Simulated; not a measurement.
Given:

Li2Se:
Space group Fm-3m (No. 225); a = b = c = 5.849 Å, α = β = γ = 90.00°

```csv
atom,site,symmetry,x,y,z
Li,8c,-43m,0.2500,0.2500,0.2500
Se,4a,m-3m,0.0000,0.0000,0.0000
```
(The calculation used a cell of 3 atoms; values per cell refer to that cell.)

This is the LDA-relaxed structure.

### Question
All from plane-wave PAW LDA, unless another level is named. Give the smallest direct gap on the standard path.

### Answer
3.53 eV.

### Question
And the hole effective mass, band 2 of 3 at the edge?

### Answer
0.73 along [100], 0.73 along [110], 1.7 along [111] (mₑ).

The LDA relaxation kept the symmetry of its start. Spin–orbit coupling is left out wherever it is not named.

Potentials: the later of the program's two PAW sets.
